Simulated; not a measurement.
**Settings compared: CdAg₂O₆**

Launch command:

```bash
dft run input.yaml --threads 1 --pin off --max-ram 2560MiB --backend cpu --events-out ev --progress --plain --runs-dir out
```

The input file (plane waves):

```yaml
crystal:
  lattice:
    - [4.91430138, 0.00625952, -0.01046478]
    - [-2.45172981, 4.2251709, -0.00296344]
    - [-0.01054945, -0.00954047, 4.98080547]
  atoms:
    - { symbol: Cd, position: [0.002051, 0.002962, 0.999905] }
    - { symbol: Ag, position: [0.328456, 0.663032, 0.486974] }
    - { symbol: Ag, position: [0.662101, 0.330303, 0.503812] }
    - { symbol: O, position: [0.623262, 0.001337, 0.291481] }
    - { symbol: O, position: [0.006686, 0.626682, 0.299202] }
    - { symbol: O, position: [0.37612, 0.378977, 0.298966] }
    - { symbol: O, position: [0.000527, 0.3783, 0.711417] }
    - { symbol: O, position: [0.373357, 0.001642, 0.713039] }
    - { symbol: O, position: [0.620936, 0.6175, 0.714539] }
kpoints:
  mp_grid: { grid: [4, 4, 4], shift: [0.5, 0.0, 0.0] }
magnetization:
  spin_polarized: false
scf:
  occupations: { method: cold, width: 0.011 }
hamiltonian:
  pseudopotentials: { kind: paw }
  xc: r2scan
basis:
  ecutwfc: 500
output:
  forces: true
  stress: true
  eigenvalues: true
```

Origin of the cell: a known structure type with other elements, at an estimated volume, so it need not be a known compound.

Output of this run (shortened):

```
SCF iter   1: F=—  HF=-26868.571528 eV  Δρ=2.15e-2  dr2=2.94e-1  dr2_τ=5.37e-1
SCF iter   2: F=—  HF=-26868.660888 eV  S|Δr|=    0.00e0  Δρ=1.02e-2  dr2=3.52e-2  dr2_τ=9.55e-3  defer=173
SCF iter   3: F=—  HF=-26868.661186 eV  S|Δr|=    0.00e0  Δρ=5.10e-3  dr2=1.11e-2  dr2_τ=1.35e-3  defer=77
SCF iter   4: F=—  HF=-26868.662006 eV  S|Δr|=    0.00e0  Δρ=1.38e-3  dr2=1.98e-3  dr2_τ=2.50e-4  defer=77
SCF iter   5: F=—  HF=-26868.661839 eV  S|Δr|=    0.00e0  Δρ=6.09e-4  dr2=3.30e-4  dr2_τ=4.17e-5  defer=77
SCF iter   6: F=—  HF=-26868.661849 eV  S|Δr|=    0.00e0  Δρ=1.90e-4  dr2=3.87e-5  dr2_τ=3.69e-6  defer=77
SCF iter   7: F=—  HF=-26868.661842 eV  S|Δr|=    0.00e0  Δρ=1.05e-4  dr2=1.28e-5  dr2_τ=1.41e-6  defer=77
SCF iter   8: F=—  HF=-26868.661841 eV  S|Δr|=    0.00e0  Δρ=3.24e-5  dr2=1.49e-6  dr2_τ=1.16e-7  defer=77
SCF iter   9: F=—  HF=-26868.661841 eV  S|Δr|=    0.00e0  Δρ=2.97e-5  dr2=9.43e-7  dr2_τ=1.07e-7  defer=77
SCF iter  10: F=-26868.661841 eV  HF=-26868.661841 eV  S|Δr|=    0.00e0  Δρ=7.12e-6  dr2=5.40e-8  dr2_τ=6.55e-9
SCF 1 converged in 10 iterations: F = -26868.661841 eV  dr2 = 5.40e-8
SCF converged after 10 iterations
Stability not checked: this state was not tested for a lower state beside it, because cold or Methfessel-Paxton smearing, or corrected tetrahedra, fill the levels in a way that the test cannot read (fill_not_monotonic; […]
Free energy (F): -26868.661841 eV
Harris-Foulkes:  -26868.661841 eV  (|F-HF|=1.45e-8)
Internal energy: -26868.661841 eV  (E = F + TS)
E sigma→0 (E₀):  -26868.661841 eV
Fermi energy:    10.221195 eV
--- Per-component energies (eV) ---
  E_band       = -1275.175000
  E_kinetic    = 2621.704892
  E_local      = -11650.046799  (includes V_loc(G=0)·N_el)
  E_nonlocal   = 479.053546
  E_hartree    = 5099.117470
  E_xc         = -967.773986
  E_vxc        = -1408.551612  (∫ρ·V_xc dr)
  E_paw        = -12895.722952  (= ΣΔE_a)
  E_vpaw       = -1610.926278  (= ΣTr[D̂ρ^β])
  E_aug_tail   = 0.005924  (compensation charges beyond the density's cutoff)
  E_vtau       = 95.359309  (kinetic-family band-sum trace: ∫τ·v_τ [+ j·A + Jᵃ·Aᵃ] dr)
  E_ewald      = -9553.224898
  E_core_change = -1.775038  (= ΣΔE_core)
  E_smearing   = -0.000000  (= −TS)
  Σ components = -26868.661841   (vs F -26868.661841, Δ=0.00e0)
--- Forces (eV/Å), atoms counted from 1 ---
[… 4 lines left out …]
  atom   5  O     -4.043745     1.596890    -5.000262
  atom   6  O     -0.607365    -3.707899    -5.173319
  atom   7  O      1.286531    -1.926524     2.676528
  atom   8  O     -2.085587    -1.032014     2.361593
  atom   9  O      0.052998     2.552900     2.620859
  max |Σ_I F_I| component: 1.97e-5 eV/Å
--- Stress (GPa, compression-positive) ---
       39.782763      -1.882933       1.448858
       -1.882929      37.058362       2.320079
        1.448858       2.320078      28.939220
  P = ⅓ Tr σ = 35.2601 GPa (352.601 kbar)
```

The same input was run again with these changes:

1. `scf.n_extra_bands` default → 1; `hamiltonian.pseudopotentials` { kind: paw } → { kind: nc }
2. `scf.initial_density.chi_scale` default → 0.3
3. `kpoints.mp_grid.grid` [4, 4, 4] → [3, 3, 3]; `scf.n_extra_bands` default → 1
4. `kpoints.mp_grid.kspacing` default → 0.3; `scf.max_iter` default → 60

| run | end | SCF iterations | P (GPa) | max force component (eV/Å) | moment (μB) | ΔE(σ→0) (meV/atom) |
| --- | --- | --- | --- | --- | --- | --- |
| base | converged | 10 | 35.26 | 5.889 | – | 0 |
| 1 | converged | 12 | 34.89 | 7.727 | – | – |
| 2 | converged | 15 | 35.26 | 5.889 | – | 0.00 |
| 3 | converged | 11 | 35.26 | 5.889 | – | -0.03 |
| 4 | input refused | 0 | – | – | – | – |

Energies are compared only where functional, datasets, charge and starting cell are the same.


Caveats of the base run: the given cell is far from equilibrium, with atoms too close or a volume far off.

Run 1: the cutoff lies below the datasets' advice.

The base run took 21 s on 1 thread of Intel(R) Xeon(R) 6975P-C (Granite Rapids), with other jobs on the host, peak memory 0.67 GiB, from the program's own first density.
